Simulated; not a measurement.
Starting cell, WN (space group P-6m2):

```
WN
1.0
    5.65805     0.00000     0.00000
   -1.41451     2.45001     0.00000
    0.00000     0.00000     2.85511
N W
2 2
Direct
  0.00000   0.00000   0.00000
  0.50000   0.00000   0.00000
  0.16667   0.66667   0.50000
  0.66667   0.66667   0.50000
```

A phonon eigenvector at M = (0.5, 0.0, 0.0) is frozen into this cell: atom i moves by Q times the vector below, so Q is the largest atomic displacement, in Å. The cell is held. (q is in reciprocal vectors of the primitive cell; the cell shown is doubled to hold the pattern.)

```tsv
atom	x	y	z
N1	-0.105	-0.061	0.000
N2	0.105	0.061	0.000
W3	0.866	0.500	0.000
W4	-0.866	-0.500	0.000
```

These are LDA (plane waves to 420 eV, PAW, scalar-relativistic) values and carry that method's errors. k mesh 19×19×16 (Γ-centred), Fermi-Dirac smearing 0.05 eV. Energies are smeared free energies. With partly filled bands, energies and forces of such displacements shift with the k mesh and the smearing. Spin-orbit coupling is left out, though W is heavy. The PAW data are the program's earlier set. WN is run without spin polarisation. WN was relaxed with its symmetry unable to fall. ΔE is measured from the undisplaced structure. The last digit holds for this mesh only.

```csv
Q (Å),ΔE (meV/cell)
-0.1000,152.3
-0.0833,92.3
-0.0667,51.5
-0.0500,25.5
-0.0333,withheld
-0.0167,2.4
0.0000,0.0
0.0167,2.4
0.0333,withheld
0.0500,25.5
0.0667,51.5
0.0833,92.3
0.1000,152.3
```

Fit an even polynomial form (powers 2, 4, 6) to the given rows and predict ΔE at Q = 0.0333.

Least squares on the 11 given rows: ΔE = (8264)·Q² + (789800)·Q⁴ + (-9307000)·Q⁶, in meV/cell with Q in Å; root-mean-square residual 0.05 meV/cell. At 0.0333 the fit gives 10.1 meV/cell; the calculation gives 10.2 meV/cell, so the interpolation is off by -0.1 (-1.0 %). The quadratic term alone would give 9.2 meV/cell.

(For displaced atoms, the force is minus the slope of the energy, and its curvature is a force constant, which sets phonon frequencies.)
